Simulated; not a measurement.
Al₂ZnO₄:
Space group Fd-3m, origin choice 1 (No. 227); a = 8.0906 Å, b = 8.0906 Å, c = 8.0906 Å, α = 90.00°, β = 90.00°, γ = 90.00°

```tsv
atom	site	symmetry	x	y	z
Zn	8b	-43m	0.5000	0.5000	0.5000
Al	16c	.-3m	0.1250	0.1250	0.1250
O	32e	.3m	0.3611	0.3611	0.3611
```
(The calculation used a cell of 14 atoms; values per cell refer to that cell.)

Relaxed with PBEsol. Independent-particle spectrum: no excitons, no local fields, no scissors shift; 0.1 eV broadening; ε₁ of the summed bands alone.

**Question.** Tabulate the dielectric function from the unnamed program at the PBEsol level (PAW).

**Answer.** 

```tsv
E (eV)	ε₁ xx	ε₂ xx
0.0	3.39	0.00
0.4	3.39	0.00
0.8	3.40	0.00
1.2	3.42	0.00
1.6	3.46	0.00
2.0	3.50	0.00
2.4	3.56	0.00
2.8	3.64	0.00
3.2	3.75	0.00
3.6	3.91	0.00
4.0	4.33	0.14
4.4	4.27	0.59
4.8	4.18	0.76
5.2	4.13	0.87
5.6	4.12	0.95
6.0	4.13	1.03
6.4	4.20	1.10
6.8	4.45	1.30
7.2	4.61	1.72
7.6	4.46	3.32
8.0	3.19	0.61
8.4	4.66	1.24
8.8	4.34	1.98
9.2	5.00	2.54
9.6	4.11	2.81
10.0	4.71	2.89
10.4	3.83	4.37
10.8	3.29	4.15
11.2	3.34	4.24
11.6	2.54	5.22
12.0	1.60	4.35
```

**Question.** From ε at 4.9 eV (xx: 4.17 + 0.79i), find n, k, the normal reflectivity and the absorption coefficient.

**Answer.** n = 2.05, k = 0.190, R = 12 %, α = 2kE/ħc = 94000 cm⁻¹.

With all bands, ε∞ without local fields is 3.58. DFPT, with local fields, gives 3.48.

Symmetry was held in the PBEsol relaxation; of distortions, only those at the zone centre were tested.

Potentials: the later of the program's two PAW sets.
